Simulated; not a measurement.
HfSO in space group P2_13 (No. 198; Hf on 4a, S on 4a, O on 4a) at seven volumes, DFT-PBEsol with PAW potentials, atoms relaxed at each in a fixed cubic cell. One row is withheld.

```tsv
V (Å³/atom)	P (GPa)	gap on the k-mesh (eV)
13.648	17.45	2.59
14.098	10.68	2.65
14.548	?	?
14.998	0.01	2.75
15.448	-4.14	2.79
15.898	-7.63	2.83
16.348	-10.62	2.86
```

Q: Fit the shown pressures and predict the withheld one.

A: Third-order Birch–Murnaghan: P = (3/2)B₀(x^(7/2) − x^(5/2))[1 + (3/4)(B′ − 4)(x − 1)] with x = (V₀/V)^(2/3). Least squares on the six rows gives V₀ = 15.000 Å³/atom, B₀ = 149.6 GPa, B′ = 4.48. At V = 14.548, x = 1.0206 and P = 4.90 GPa. The run itself gave 4.93 GPa.

Q: Do the same for the gap.

A: A parabola in y = ln(V/V₀) gives E_g = 2.75 + (1.5)y + (-2)y² eV; at y = -0.0306 that is 2.70 eV. The run gave 2.70 eV.

The workflow started from a Materials Project entry (that database holds measured and hypothetical structures alike); the Crystallography Open Database copy checked does not list it. Whether it is the stable phase at ambient conditions was not checked. The PBEsol relaxation kept the symmetry of its start; its stability against distortions is not shown here. No spin polarisation was allowed. Spin–orbit coupling is left out wherever it is not named.

Potentials: the earlier of the program's two PAW sets. The files were generated under PBE; for other functionals the program regenerates the frozen cores, and for LDA and PBEsol the local potential too.
